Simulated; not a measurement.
TaAgS$_{3}$:
```
CELL_PARAMETERS angstrom
      1.69354    -7.06840     0.00000
      1.69354     7.06840     0.00000
      0.00000     0.00000     7.78168
ATOMIC_POSITIONS crystal
  Ag 0.00005 0.99995 0.75972
  Ag 0.99995 0.00005 0.25972
  S  0.10376 0.89624 0.00981
  S  0.89624 0.10376 0.50981
  S  0.32657 0.67343 0.83052
  S  0.67343 0.32657 0.33052
  Ta 0.73732 0.26268 0.00982
  Ta 0.26268 0.73732 0.50982
  S  0.32656 0.67344 0.18913
  S  0.67344 0.32656 0.68913
```

Relaxed with r²SCAN.

Question: Which orbitals make up the states near the Fermi level at the r²SCAN level (PAW)?

Answer: Within 0.5 eV of the Fermi level: S 3p 42 %, Ta 5d 38 %, Ag 4d 8 %. Projections are on Löwdin-orthogonalised atomic valence shells; empty p or d shells of many metals are not among them.

Question: Tabulate the density of states.

Answer: States/eV per cell of 10 atoms, in 0.25 eV bins, energy from the Fermi level.

| E (eV) | total | S 3p | Ag 4d | Ta 5d |
|---|---|---|---|---|
| -7.85 | 0.00 | 0.00 | 0.00 | 0.00 |
| -7.60 | 0.00 | 0.00 | 0.00 | 0.00 |
| -7.35 | 0.25 | 0.16 | 0.02 | 0.03 |
| -7.10 | 2.71 | 1.73 | 0.26 | 0.29 |
| -6.85 | 5.64 | 3.71 | 0.49 | 0.69 |
| -6.60 | 6.84 | 4.55 | 0.56 | 1.06 |
| -6.35 | 4.68 | 3.06 | 0.48 | 0.72 |
| -6.10 | 6.51 | 4.12 | 1.11 | 0.78 |
| -5.85 | 7.65 | 4.74 | 1.49 | 0.89 |
| -5.60 | 5.09 | 3.20 | 0.95 | 0.59 |
| -5.35 | 8.37 | 4.73 | 2.18 | 0.99 |
| -5.10 | 8.10 | 4.41 | 2.35 | 0.92 |
| -4.85 | 7.44 | 4.11 | 2.20 | 0.69 |
| -4.60 | 8.86 | 4.22 | 3.42 | 0.78 |
| -4.35 | 13.86 | 4.78 | 7.59 | 0.96 |
| -4.10 | 18.41 | 4.49 | 12.37 | 1.09 |
| -3.85 | 16.51 | 3.56 | 11.60 | 0.95 |
| -3.60 | 11.86 | 2.92 | 7.69 | 0.87 |
| -3.35 | 13.68 | 4.30 | 7.44 | 1.44 |
| -3.10 | 12.82 | 5.70 | 4.68 | 1.85 |
| -2.85 | 11.15 | 5.98 | 2.83 | 1.78 |
| -2.60 | 7.75 | 4.62 | 1.46 | 1.22 |
| -2.35 | 6.48 | 3.82 | 1.11 | 1.13 |
| -2.10 | 5.95 | 3.54 | 1.00 | 0.95 |
| -1.85 | 6.08 | 3.60 | 1.10 | 0.85 |
| -1.60 | 8.03 | 4.78 | 1.34 | 1.19 |
| -1.35 | 6.44 | 4.07 | 0.90 | 0.88 |
| -1.10 | 6.90 | 4.37 | 1.05 | 0.82 |
| -0.85 | 3.86 | 2.68 | 0.40 | 0.45 |
| -0.60 | 1.52 | 1.03 | 0.15 | 0.21 |
| -0.35 | 0.45 | 0.26 | 0.07 | 0.08 |
| -0.10 | 0.14 | 0.08 | 0.02 | 0.03 |
| 0.15 | 0.21 | 0.05 | 0.01 | 0.11 |
| 0.40 | 0.71 | 0.20 | 0.02 | 0.39 |
| 0.65 | 1.83 | 0.51 | 0.04 | 1.05 |
| 0.90 | 3.13 | 0.72 | 0.06 | 1.96 |
| 1.15 | 2.99 | 0.72 | 0.05 | 1.86 |
| 1.40 | 3.51 | 0.77 | 0.04 | 2.22 |
| 1.65 | 3.95 | 0.83 | 0.03 | 2.44 |
| 1.90 | 4.86 | 1.14 | 0.03 | 2.83 |
| 2.15 | 5.44 | 1.35 | 0.03 | 3.09 |
| 2.40 | 6.44 | 1.57 | 0.04 | 3.67 |
| 2.65 | 7.65 | 1.80 | 0.06 | 4.34 |
| 2.90 | 6.95 | 1.71 | 0.05 | 3.63 |
| 3.15 | 5.98 | 1.76 | 0.05 | 2.83 |
| 3.40 | 6.90 | 2.12 | 0.05 | 2.99 |
| 3.65 | 6.42 | 1.99 | 0.04 | 2.78 |
| 3.90 | 7.70 | 2.68 | 0.04 | 3.53 |
| 4.15 | 5.09 | 1.62 | 0.04 | 1.87 |
| 4.40 | 4.23 | 1.29 | 0.06 | 1.08 |
| 4.65 | 4.73 | 1.35 | 0.07 | 1.07 |

Space group Cmcm. The workflow started from an entry of the Crystallography Open Database (COD), which files this formula under 2 space groups. Whether it is the stable phase at ambient conditions was not checked. The cell was relaxed with r²SCAN under the symmetry of its start; whether a distortion lowers the energy is not shown. The run is not spin-polarised. Scalar-relativistic: spin–orbit coupling is off unless named, which matters more the heavier the elements.

Potentials: the later of the program's two PAW sets. The files were generated under PBE; for other functionals the program regenerates the frozen cores, and for LDA and PBEsol the local potential too.
